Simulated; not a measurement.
MgGa2O4:
```
MgGa2O4
1.0
    0.00000     4.17998     4.17998
    4.17998     0.00000     4.17998
    4.17998     4.17998     0.00000
Ga Mg O
4 2 8
Direct
  0.62500   0.62500   0.62500
  0.12500   0.62500   0.62500
  0.62500   0.12500   0.62500
  0.62500   0.62500   0.12500
  0.25000   0.25000   0.25000
  0.00000   0.00000   0.00000
  0.86375   0.86375   0.86375
  0.40874   0.86375   0.86375
  0.86375   0.40874   0.86375
  0.86375   0.86375   0.40874
  0.38625   0.38625   0.38625
  0.84126   0.38625   0.38625
  0.38625   0.84126   0.38625
  0.38625   0.38625   0.84126
```

PBEsol (plane waves, PAW) gives a gap of 3.28 eV without spin–orbit coupling, maximum on the Γ–X line, 2 % of the way from Γ, minimum at Γ.

Task: What happens when spin–orbit coupling is switched on?

Result: The gap is nearly the same, to 3.28 eV; maximum at Γ, minimum at Γ.

Task: Give the electron effective mass with spin–orbit coupling.

Result: 0.28 mₑ (isotropic).

Space group Fd-3m (spinel). Symmetry was held in the PBEsol relaxation; of distortions, only those at the zone centre were tested.

Potentials: the later of the program's two PAW sets.
